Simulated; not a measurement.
HBr in space group I4/mmm (No. 139; H on 2a, Br on 2b) at seven volumes, r²SCAN+D4 (plane waves, PAW), shape and atoms relaxed at each. The structure is hypothetical: symmetry holds each H midway between two Br in straight chains along c, whereas real solid HBr is made of molecules with one short H–Br bond each. One row is withheld.

```csv
V (Å³/atom),P (GPa),gap on the k-mesh (eV)
20.558,0.72,1.31
21.235,?,?
21.913,0.19,1.50
22.591,0.00,1.58
23.268,-0.14,1.66
23.946,-0.23,1.71
24.624,-0.32,1.76
```

### Question
Fit the shown pressures and predict the withheld one.

### Answer
Third-order Birch–Murnaghan: P = (3/2)B₀(x^(7/2) − x^(5/2))[1 + (3/4)(B′ − 4)(x − 1)] with x = (V₀/V)^(2/3). Least squares on the six rows gives V₀ = 22.609 Å³/atom, B₀ = 5.252 GPa, B′ = 7.92. At V = 21.235, x = 1.0427 and P = 0.42 GPa. The run itself gave 0.43 GPa.

### Question
Do the same for the gap.

### Answer
A parabola in y = ln(V/V₀) gives E_g = 1.59 + (2.5)y + (-5)y² eV; at y = -0.0627 that is 1.41 eV. The run gave 1.41 eV.

The workflow started from an entry of the Crystallography Open Database (COD); the relaxed space group is not among those it files for this formula. COD files the formula under space group No. 36, 69, 225. The r²SCAN+D4 relaxation kept the symmetry of its start; its stability against distortions is not shown here. The substance is a gas or liquid at ambient conditions. Scalar-relativistic: spin–orbit coupling is off unless named, which matters more the heavier the elements.

Potentials: the later of the program's two PAW sets.
